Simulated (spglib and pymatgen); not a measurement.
Space group Pnma (No. 62); a = 5.8035 Å, b = 8.1023 Å, c = 5.6851 Å, α = 90.00°, β = 90.00°, γ = 90.00°

| atom | site | symmetry | x | y | z |
|---|---|---|---|---|---|
| La | 4c | .m. | 0.4554 | 0.2500 | 0.4885 |
| Sc | 4b | -1 | 0.0000 | 0.0000 | 0.5000 |
| O | 4c | .m. | 0.0338 | 0.2500 | 0.6005 |
| O | 8d | 1 | 0.2037 | 0.0535 | 0.2036 |

Treat the ions as point charges La +3, Sc +3, O -2: what are the Madelung potentials and the lattice sum per formula unit?

Ewald energy -159.09 eV per LaScO3 (-15350 kJ/mol). Potentials: La (4c) -28.19 V, Sc (4b) -34.40 V, O (4c) 21.81 V, O (8d) 21.70 V (zero of potential: the cell average). This is the point-charge term alone, without repulsion, polarisation or covalency.

Structure: Materials Project mp-31116, relaxed with DFT. By spglib and pymatgen, symprec 0.01 Å.
